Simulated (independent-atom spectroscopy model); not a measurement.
**X-ray reflectivity of CoSi₂ / CeO₂ / Au / Ti / SrTiO₃**

Model calculation of the specular X-ray reflectivity by Parratt recursion with Névot-Croce roughness and Henke factors; no beam divergence or background; θ is the grazing angle of incidence, not 2θ. Photon energy 8047.8 eV; layers from the top.

| layer | density (g/cm³) | thickness (nm) | roughness of its top (nm) |
| --- | --- | --- | --- |
| CoSi₂ | 4.24 | 29.4 | 0.64 |
| CeO₂ | 6.89 | 3.98 | 0.84 |
| Au | 18.23 | 54.6 | 0.58 |
| Ti | 3.87 | 5.7 | 0.61 |
| SrTiO₃ | 5.12 | substrate | 0.95 |

(θ (°), log₁₀ R): (0.060, -0.01), (0.070, -0.02), (0.080, -0.02), (0.090, -0.02), (0.100, -0.03), (0.110, -0.03), (0.120, -0.03), (0.130, -0.04), (0.140, -0.04), (0.150, -0.04), (0.160, -0.05), (0.170, -0.05), (0.180, -0.06), (0.190, -0.06), (0.200, -0.07), (0.210, -0.07), (0.220, -0.08), (0.230, -0.09), (0.240, -0.10), (0.250, -0.12), (0.260, -0.14), (0.270, -0.18), (0.280, -0.23), (0.290, -0.34), (0.300, -0.60), (0.310, -1.31), (0.320, -0.89), (0.330, -0.52), (0.340, -0.45), (0.350, -0.50), (0.360, -0.67), (0.370, -0.99), (0.380, -1.18), (0.390, -0.87), (0.400, -0.62), (0.410, -0.51), (0.420, -0.48), (0.430, -0.51), (0.440, -0.59), (0.450, -0.72), (0.460, -0.83), (0.470, -0.84), (0.480, -0.75), (0.490, -0.66), (0.500, -0.61), (0.510, -0.61), (0.520, -0.67), (0.530, -0.79), (0.540, -0.98), (0.550, -1.21)

The reflectivity stays below one half from 0.29° on. Away from its ends the grid shows 3 minima deeper than 0.02 in log₁₀ R, and log₁₀ R is -1.2 at 0.55°.
